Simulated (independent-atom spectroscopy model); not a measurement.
X-ray reflectivity of Ag / AlN / Nb / In / InP

Calculated: specular X-ray reflectivity by Parratt recursion with Névot-Croce roughness and Henke factors; no beam divergence or background; θ is the grazing angle of incidence, not 2θ. Photon energy 10000 eV; layers from the top.

```
layer  density (g/cm³)  thickness (nm)  roughness of its top (nm)
   Ag             9.22            35.3                       0.21
  AlN             2.89            17.6                       0.34
   Nb             7.69            26.5                       0.15
   In             6.49            6.68                       0.49
  InP             4.81       substrate                       0.51
```

(θ (°), log₁₀ R): (0.060, -0.01), (0.070, -0.01), (0.080, -0.01), (0.090, -0.02), (0.100, -0.02), (0.110, -0.02), (0.120, -0.02), (0.130, -0.02), (0.140, -0.03), (0.150, -0.03), (0.160, -0.03), (0.170, -0.03), (0.180, -0.04), (0.190, -0.04), (0.200, -0.04), (0.210, -0.04), (0.220, -0.05), (0.230, -0.05), (0.240, -0.06), (0.250, -0.06), (0.260, -0.07), (0.270, -0.08), (0.280, -0.09), (0.290, -0.10), (0.300, -0.11), (0.310, -0.14), (0.320, -0.18), (0.330, -0.27), (0.340, -0.49), (0.350, -0.66), (0.360, -0.56), (0.370, -0.72), (0.380, -1.19), (0.390, -1.24), (0.400, -0.97), (0.410, -0.96), (0.420, -1.13), (0.430, -1.40), (0.440, -1.54), (0.450, -1.51), (0.460, -1.62), (0.470, -1.67), (0.480, -1.40), (0.490, -1.30), (0.500, -1.44), (0.510, -1.79), (0.520, -2.30), (0.530, -2.46), (0.540, -1.80), (0.550, -1.47)

The reflectivity stays below one half from 0.34° on. Away from its ends the grid shows 5 minima deeper than 0.02 in log₁₀ R, and log₁₀ R is -1.5 at 0.55°.
